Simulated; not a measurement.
SiO2 (space group C222_1)

```
CELL_PARAMETERS angstrom
      2.45001    -4.40186     0.00000
      2.45001     4.40186     0.00000
      0.00000     0.00000     8.13735
ATOMIC_POSITIONS crystal
  Si 0.43271 0.76033 0.06279
  Si 0.56729 0.23967 0.56279
  Si 0.76033 0.43271 0.93721
  Si 0.23967 0.56729 0.43721
  O  0.12862 0.56763 0.94828
  O  0.87138 0.43237 0.44828
  O  0.56763 0.12862 0.05172
  O  0.43237 0.87138 0.55172
  O  0.65411 0.34589 0.75000
  O  0.34589 0.65411 0.25000
  O  0.30286 0.30286 0.50000
  O  0.69714 0.69714 0.00000
```

The atoms are displaced by Q × the pattern below (from a DFPT mode at Γ, largest move 1; Q in Å), at fixed cell.

| atom | x | y | z |
|---|---|---|---|
| Si1 | 0.069 | -0.376 | 0.013 |
| Si2 | 0.069 | -0.376 | -0.013 |
| Si3 | -0.069 | -0.376 | 0.013 |
| Si4 | -0.069 | -0.376 | -0.013 |
| O5 | -0.475 | 0.225 | -0.200 |
| O6 | -0.475 | 0.225 | 0.200 |
| O7 | 0.475 | 0.225 | -0.200 |
| O8 | 0.475 | 0.225 | 0.200 |
| O9 | 0.000 | -0.063 | 0.000 |
| O10 | 0.000 | -0.063 | 0.000 |
| O11 | 0.000 | 0.933 | -0.359 |
| O12 | 0.000 | 0.933 | 0.359 |

Calculation: LDA (plane waves to 420 eV, PAW, scalar-relativistic). k mesh 6×6×4 (Γ-centred), Fermi-Dirac smearing 0.05 eV. E stands for the smeared free energy. Left out: 4 of 13 points, with atoms too close for the PAW data. SiO2 was relaxed with its symmetry unable to fall. This is one of several known forms of SiO2; the measured ambient cells at hand have space group No. 92 or 136 or 152 or 180. ΔE is measured from the undisplaced structure.

| Q (Å) | ΔE (meV/cell) |
|---|---|
| -0.1867 | 5836 |
| -0.1400 | withheld |
| -0.0933 | 1333 |
| -0.0467 | 326 |
| 0.0000 | 0 |
| 0.0467 | 326 |
| 0.0933 | 1333 |
| 0.1400 | withheld |
| 0.1867 | 5836 |

Q: Fit an even polynomial form (powers 2, 4) to the given rows and predict ΔE at Q = 0.1400.

A: Least squares on the 7 given rows: ΔE = (148400)·Q² + (546900)·Q⁴, in meV/cell with Q in Å; root-mean-square residual 0.7 meV/cell. At 0.1400 the fit gives 3119 meV/cell; the calculation gives 3116 meV/cell, so the interpolation is off by 3 (+0.1 %). The quadratic term alone would give 2909 meV/cell.

(A displaced cell: forces are minus the slopes of the energy, force constants its curvatures, and phonons follow from these.)
